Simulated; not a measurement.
**RaSe in the NiAs-type structure**

The computed numbers are results of PBEsol, scalar-relativistic (no spin polarisation) in a plane-wave PAW code at 600 eV, Γ-centred 6×6×4 mesh, 0.05 eV Gaussian smearing; PAW files: the program's generated set soft_2.

```xyz
4
Lattice="4.6569 0.0000 0.0000 -2.3284 4.0330 0.0000 0.0000 0.0000 8.1925" Properties=species:S:1:pos:R:3 pbc="T T T"
Ra    0.0000    0.0000    0.0000
Ra    0.0000    0.0000    4.0962
Se    0.0000    2.6887    2.0481
Se    2.3284    1.3443    6.1444
```

This is a trial structure: the heavier alkaline earths' oxides and chalcogenides take the rock-salt structure.

The run above is the reference. The same cell was run again with other input settings; several of them aren't fit for production, so the rows show the settings' effect and aren't properties of the material.

| keys changed | outcome | ΔE (meV/atom) | P (GPa) | gap on the mesh (eV) | cell moment (μB) | largest force component (eV/Å) | SCF iterations | rough core-seconds | new warnings |
| --- | --- | --- | --- | --- | --- | --- | --- | --- | --- |
| none (reference) | converged | 0.0 | 0.0 | 2.11 | – | 0.000 | – | – | – |
| accuracy: "medium"; hamiltonian.pseudopotentials: {"kind": "nc"}; kpoints.mp_grid.grid: [6, 6, 4] → [8, 8, 5] | refused | – | – | – | – | – | 0 | 0.1 | – |
| accuracy: "high"; basis.ecutwfc: 600 → "350 eV" | converged | 42.3 | 0.0 | 2.11 | – | 0.000 | 11 | 8 | cutoff below recommended |
| hamiltonian.xc: "pbesol" → "pbe" | converged | – | 1.8 | 2.24 | – | 0.000 | 9 | 15 | – |
| scf.mixing.algorithm: "anderson"; scf.mixing.beta: 0.2; scf.mixing.ndim: 8; basis.ecutrho_ratio: 5 → 8 | converged | 0.0 | 0.0 | 2.11 | – | 0.000 | 13 | 30 | – |
| scf.mixing.algorithm: "anderson"; scf.mixing.beta: 0.3; scf.mixing.ndim: 8; scf.eigensolver.kind: "davidson"; basis.precision: "f64" | converged | 0.0 | 0.0 | 2.11 | – | 0.000 | 12 | 22 | – |

These changes also left energy (to 0.1 meV/atom), pressure, gap, moment and forces as in the reference: scf.mixing.algorithm: "broyden"; scf.mixing.beta: 0.05 | basis.ecutwfc: 600 → "700 eV".

ΔE is the energy with the smearing extrapolated to zero. It is left out where the change alters the Hamiltonian or the spin treatment. The varied runs start from atomic densities (corrected by the program's trained start where that serves), with the default search for lower states unless a row changes it.

(1) What happens with these changes: hamiltonian.pseudopotentials: {"kind": "paw", "source": "jth"}; magnetization: {"noncollinear": true, "spin_orbit": true}?

Answer:

(1) outcome refused, SCF iterations 0, rough core-seconds 0.1. Message: inconsistent input (magnetization.spin_orbit, hamiltonian.pseudopotentials.kind): true requires a fully-relativistic hamiltonian.pseudopotentials.kind (nc_fr or paw_fr), or kind: all_electron without datasets and paw, which then solves Dirac's equation on LAPW.

Of the reference: Kohn–Sham gaps of semilocal functionals lie under measured ones, often by a third or more. For elements this heavy, spin–orbit coupling would shift levels and gaps; it isn't included here.

Hardware for the timed runs behind this: 4 threads of AMD EPYC 7R43 (Zen 3). The hosts were shared with other jobs. The program was a development build.
